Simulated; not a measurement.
AlN in space group Pm-3n (No. 223; Al on 6d, N on 6c) under volume change, r²SCAN in a plane-wave PAW code, scaled uniformly.

| V (Å³/atom) | E − E(relaxed) (meV/atom) | P (GPa) | gap on the k-mesh (eV) |
|---|---|---|---|
| 11.472 | 63.2 | 19.22 | 3.19 |
| 11.850 | 26.7 | 11.87 | 3.14 |
| 12.228 | 6.4 | 5.51 | 3.07 |
| 12.607 | 0.0 | 0.01 | 3.01 |
| 12.985 | 5.7 | -4.75 | 2.94 |
| 13.363 | 21.9 | -8.87 | 2.87 |
| 13.741 | 47.2 | -12.43 | 2.79 |

What does a third-order Birch–Murnaghan fit give for V₀, B₀ and B′?

V₀ = 12.61 Å³/atom, B₀ = 170 GPa, B′ = 3.8.

How does the gap respond to pressure near equilibrium?

dE_g/d ln V ≈ -2.3 eV, so dE_g/dP = −(dE_g/d ln V)/B₀ ≈ 13 meV/GPa (for the gap sampled on this mesh).

The start of the workflow was typed in or built on a structure type; neither database checked (COD, Materials Project) lists it. It is not the phase usual at ambient conditions (wurtzite, space group No. 186). Symmetry was held in the r²SCAN relaxation; its stability against distortions is not shown here.

Potentials: the earlier of the program's two PAW sets. The files were generated under PBE; for other functionals the program regenerates the frozen cores, and for LDA and PBEsol the local potential too.
